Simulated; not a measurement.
SnH:
```xyz
4
Lattice="4.6477 0.0000 0.0000 -2.3239 4.0251 0.0000 0.0000 0.0000 35.0000" Properties=species:S:1:pos:R:3 pbc="T T F"
Sn     0.0000     2.6834    17.0854
Sn     2.3239     1.3417    17.9146
H      0.0000     2.6834    15.3640
H      2.3239     1.3417    19.6360
```
Free-standing layer in the xy plane with vacuum along z and no interaction between images.

In-plane strain on the r²SCAN+D4-relaxed layer, atoms relaxed; the unnamed program at the r²SCAN+D4 level (PAW). Band edges on the k-mesh, from the upper vacuum level. Each strained cell is one unit cell relaxed within its own symmetry: the buckling inside the cell can change, but rippling over longer distances under compression is not allowed; words on stability below refer to the unstrained layer.

```csv
strain x / y (%),ΔE (meV/atom),tension xx (N/m),tension yy (N/m),thickness (Å),VBM (eV),CBM (eV)
-4 / -4,[?],[?],[?],[?],[?],[?]
-2 / -2,5.3,-0.93,-0.93,4.32,-4.90,-3.77
-1 / 0,0.5,-0.35,-0.11,4.28,-5.00,-4.13
0 / 0,0.0,-0.01,-0.01,4.27,-5.08,-4.23
1 / 0,0.4,0.31,0.08,4.26,-5.09,-4.34
2 / 2,[?],[?],[?],[?],[?],[?]
4 / 4,17.9,1.42,1.42,4.20,-5.34,-5.00
```

Question: Some entries are withheld; supply them.

Answer: 
- -4 / -4, ΔE (meV/atom): 21.6
- -4 / -4, tension xx (N/m): -1.98
- -4 / -4, tension yy (N/m): -1.98
- -4 / -4, thickness (Å): 4.36
- -4 / -4, VBM (eV): -4.68
- -4 / -4, CBM (eV): -3.26
- 2 / 2, ΔE (meV/atom): 4.6
- 2 / 2, tension xx (N/m): 0.77
- 2 / 2, tension yy (N/m): 0.77
- 2 / 2, thickness (Å): 4.23
- 2 / 2, VBM (eV): -5.23
- 2 / 2, CBM (eV): -4.64

Space group P-3m1 (capped honeycomb (chair)-type). The layer was typed in or built on a layer type; whether it exists free-standing was not checked. The r²SCAN+D4 relaxation kept the symmetry of its start; its stability against distortions is not shown here. Scalar-relativistic: spin–orbit coupling is off unless named, which matters more the heavier the elements.

Potentials: the later of the program's two PAW sets.

Edges and masses are those of Kohn–Sham bands, whose gap is no quasiparticle gap.
